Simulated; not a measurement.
Relaxed Nb2C (space group Pnma):

```
CELL_PARAMETERS angstrom
     10.80933     0.00000     0.00000
      0.00000     3.05695     0.00000
      0.00000     0.00000     4.91748
ATOMIC_POSITIONS crystal
  Nb 0.29601 0.75000 0.73587
  Nb 0.70399 0.25000 0.26413
  Nb 0.20399 0.25000 0.23587
  Nb 0.79601 0.75000 0.76413
  Nb 0.54503 0.25000 0.75369
  Nb 0.45497 0.75000 0.24631
  Nb 0.95497 0.75000 0.25369
  Nb 0.04503 0.25000 0.74631
  C  0.37525 0.25000 0.99143
  C  0.62475 0.75000 0.00857
  C  0.12475 0.75000 0.49143
  C  0.87525 0.25000 0.50857
```

A phonon eigenvector at Γ is frozen into this cell: atom i moves by Q times the vector below, so Q is the largest atomic displacement, in Å. The cell is held.

```tsv
atom	x	y	z
Nb1	0.016	0.000	0.346
Nb2	0.016	0.000	0.346
Nb3	0.016	0.000	-0.346
Nb4	0.016	0.000	-0.346
Nb5	-0.034	0.000	0.999
Nb6	-0.034	0.000	0.999
Nb7	-0.034	0.000	-0.999
Nb8	-0.034	0.000	-0.999
C9	0.135	0.000	0.569
C10	0.135	0.000	0.569
C11	0.135	0.000	-0.569
C12	0.135	0.000	-0.569
```

Level of theory: LDA (plane waves to 420 eV, PAW, scalar-relativistic). k mesh 4×12×8 (Γ-centred), Fermi-Dirac smearing 0.05 eV. The energy includes the smearing's −TS. With partly filled bands, energies and forces of such displacements shift with the k mesh and the smearing. Nb2C is run without spin polarisation. Nb2C was relaxed with its symmetry unable to fall. This structure of Nb2C comes from the Materials Project and wasn't matched to a measured cell, so whether it has been observed is unchecked. The zero of ΔE is the undisplaced structure. The last digit holds for this mesh only.

```tsv
Q (Å)	ΔE (meV/cell)
-0.180	407.3
-0.150	283.2
-0.120	181.4
-0.090	withheld
-0.060	45.4
-0.030	11.3
0.000	0.0
0.030	11.3
0.060	45.4
0.090	withheld
0.120	181.4
0.150	283.2
0.180	407.3
```

Task: Fit an even polynomial form (powers 2, 4) to the given rows and predict ΔE at Q = -0.090.

Result: Least squares on the 11 given rows: ΔE = (12620)·Q² + (-1471)·Q⁴, in meV/cell with Q in Å; root-mean-square residual 0.03 meV/cell. At -0.090 the fit gives 102.1 meV/cell; the calculation gives 102.1 meV/cell, the same to the digits shown. The quadratic term alone would give 102.2 meV/cell.

(For displaced atoms, the force is minus the slope of the energy, and its curvature is a force constant, which sets phonon frequencies.)
